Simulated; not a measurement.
A starting guess for NbNF₂:

```xyz
4
Lattice="3.9400 0.0000 0.0000 0.0000 3.9400 0.0000 0.0000 0.0000 3.7400" Properties=species:S:1:pos:R:3 pbc="T T T"
Nb     0.0000     0.0000     0.0000
N      0.0000     0.0000     1.8700
F      1.9700     0.0000     0.0000
F      0.0000     1.9700     0.0000
```

Spin-polarised; directions of the starting spins, atom by atom: ↑ 0 0 0.

### Question
What pressure does PBEsol (plane waves, PAW) find here?

### Answer
16.6 GPa.

### Question
Cell and atoms are relaxed under the start's symmetry. What changes?

### Answer
The volume grows by 10.2 % and the energy changes by -70 meV/atom; space group P4/mmm. Structure at the end of this first relaxation, on a coarse k-mesh:
```xyz
4
Lattice="4.0786 0.0000 0.0000 0.0000 4.0786 0.0000 0.0000 0.0000 3.8471" Properties=species:S:1:pos:R:3 pbc="T T T"
Nb     0.0000     0.0000     0.0000
N      0.0000     0.0000     1.9236
F      2.0393     0.0000     0.0000
F      0.0000     2.0393     0.0000
```

The start of the workflow was typed in or built on a structure type; neither database checked (COD, Materials Project) lists it. Whether it is the stable phase at ambient conditions was not checked. The cell was relaxed with PBEsol under the symmetry of its start; its stability against distortions is not shown here. The relaxation began spin-polarised and ended with a small moment of 0.26 μB per cell, spread over Nb and N; whether this is the lowest magnetic state was not shown. The cell computed holds one Nb atom, so no antiferromagnetic order between Nb atoms was within reach.

Potentials: the earlier of the program's two PAW sets. The files were generated under PBE; for other functionals the program regenerates the frozen cores, and for LDA and PBEsol the local potential too.
